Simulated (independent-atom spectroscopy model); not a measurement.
Computed as the mass-weighted sum of elemental attenuation coefficients from the Elam tables.

Q: What fraction of a narrow beam of 1.95 keV photons passes 0.0028 mm of ThZr₂F₁₂ (density 5.191 g/cm³)?

A: The formula mass is 642.4 g/mol (xraylib weights).

```csv
element,atoms,mass fraction,μ/ρ (cm²/g),product
Th,1,0.3611,1835,662.7
Zr,2,0.2840,863.2,245.1
F,12,0.3549,970.4,344.4
```

The sum is μ/ρ = 1252 cm²/g, so μ = 6500 cm⁻¹ and the transmission is exp(−μt) = 0.162.
